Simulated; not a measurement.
**PaBr₄, a database entry at a rescaled volume**

```
Br Pa
1.0
    -4.41036    4.41036    3.97702
     4.41036   -4.41036    3.97702
     4.41036    4.41036   -3.97702
Br Pa
8 2
Direct
  0.36100 0.80400 0.55700
  0.80400 0.74700 0.44300
  0.74700 0.80400 0.94300
  0.80400 0.36100 0.05700
  0.63900 0.19600 0.44300
  0.19600 0.63900 0.94300
  0.25300 0.19600 0.05700
  0.19600 0.25300 0.55700
  0.12500 0.87500 0.25000
  0.87500 0.12500 0.75000
```

Single point with r2SCAN, no spin polarisation. Cutoff 500 eV, PAW datasets, 6×6×6 Γ-centred k mesh, methfessel-paxton filling (width 0.2188 eV).

(1) Describe some of the short contacts.

(2) What happens at the Fermi level?

(3) Where is the largest force?

(4) Is the cell too large or too small?

(5) Give the Bader charges.

(6) What is the formation energy?

Origin: a database entry at a rescaled volume. Caveats: many states at the Fermi level without spin polarisation, so a magnetic state may lie lower; wide smearing.

Results:

(1) Br–Pa at 2.77 Å: least valence density 0.44 e/Å³ and ELF 0.37 there. Both are smooth PAW fields, read partly inside the augmentation spheres.

(2) It is a metal on this mesh, though the bands barely overlap, with about 16 states/eV a cell as the mean within 0.25 eV of the Fermi level, mostly Pa f (96 %).

(3) The largest is on Br2 (and as large on other atoms): 0.72 eV/Å, components (-0.55, 0.00, -0.46). It makes 152° with the line to a nearest neighbour, Pa10 at 2.77 Å, pointing away from it.

(4) The pressure is 2.8 GPa (compression positive), so with the atoms held at these fractions the cell would first expand.

(5) Bader charges in e: Pa +2.32, Br -0.58. In the mean Pa gives up most and Br takes most.

(6) -1.58 eV an atom against the elements' usual phases (free molecules for gases, crystals otherwise, with no correction for O₂ or N₂), so it is bound against them; other compounds may still compete. Relaxing would lower it.

Timing: the run behind this (10 atoms in its input) took 3.1 min (wall time) on one thread (processor not recorded). The program was a development build.
